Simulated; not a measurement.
# From a trial cell to the properties of CmAs (CsCl-type structure)

Computed with an electronic-structure code (plane waves, PAW, 420 eV cutoff): PBE+U (U_eff = 4 eV on Cm 5f), scalar-relativistic, collinear spin, Γ-centred 8×8×8 mesh, 0.05 eV Gaussian smearing; PAW files: the program's generated set soft_2.

This is a trial structure; measured cells of the compound in the Crystallography Open Database are in space group Fm-3m (rock salt).

The start:

```yaml
crystal:
  lattice:
    - [3.67945, 0.00000, 0.00000]
    - [0.00000, 3.67945, 0.00000]
    - [0.00000, 0.00000, 3.67945]
  atoms:
    - { symbol: Cm, position: [0.00000, 0.00000, 0.00000] }
    - { symbol: As, position: [0.50000, 0.50000, 0.50000] }
```

Moments typed, the run going on from the state of an earlier one (μB, in the order of the atoms): 7.0, 0.0.

The first steps of the search for zero pressure:

```
run  level  k-mesh        kind  V (Å³/atom)  P (GPa)  gap on the mesh (eV)  largest moment (μB)
  1  PBE+U   8×8×8  fixed cell        24.91     -1.7                 metal                 7.00
  2  PBE+U   8×8×8  fixed cell        24.63     -1.0                 metal                 7.00
```

At which volume does PBE+U reach zero pressure?

24.28 Å³/atom, about 2.5 % under the start.

The steps that followed:

```
run  level  k-mesh        kind  V (Å³/atom)  P (GPa)  E − E(final) (meV/atom)  gap on the mesh (eV)  largest moment (μB)
  3  PBE+U   8×8×8  fixed cell        24.28      0.0                      0.0                 metal                 7.00
```

Cell and atoms are those of this level's equilibrium.

The final structure (symmetry read at 0.01 Å). The structure is cubic, space group Pm-3m (No. 221). The conventional cell has a = 3.648 Å, b = 3.648 Å, c = 3.648 Å, α = 90.00°, β = 90.00°, γ = 90.00°. Cm (site symmetry m-3m) has 8 As at 3.16 Å as nearest neighbours. Around As (site symmetry m-3m) lie 8 Cm at 3.16 Å. (Neighbours are counted to 15 % beyond the shortest distance.)

Of 6 converged starts of the open shells, 6 reached the lowest state found. Among 6 magnetic starts the lowest energy, to 0.5 meV/atom, came from: ferromagnetic; small parallel starting moments. The next state (antiferromagnetic, doubled cell, propagation vector (0, 0, 1/2)) lies 5.1 meV/atom higher. At the final geometry the gap, band path included, is zero (metallic) and the site spin moments are Cm 7.00; As -0.14 μB. The runs in the table took roughly 1 core-minutes.

**Why it comes out so.**

Formal charges Cm³⁺, As³⁻ leave Cm³⁺ with an open 5f⁷ shell. The run still finds no gap: within 0.1 eV of the Fermi level the projected states are 53 % Cm 6d, 39 % As 4p.

Bader charges against formal ones: Cm +1.32 (+3), As −1.32 (−3). The cations give up 44 % of the formal charge; Bader charges stay under formal ones because the anions' density reaches into the cations' basins, the more so the higher the formal charge and the softer the anion.

No spin–orbit coupling, a notable omission for heavy elements. The run wasn't fully tested for a lower electronic state. Site moments are of spin, integrated over atomic spheres. A displaced or strained copy of the relaxed cell lay 3.3 meV/atom lower, so the structure isn't a true minimum at this level, unless the mesh, which matters in a metal, makes it so.
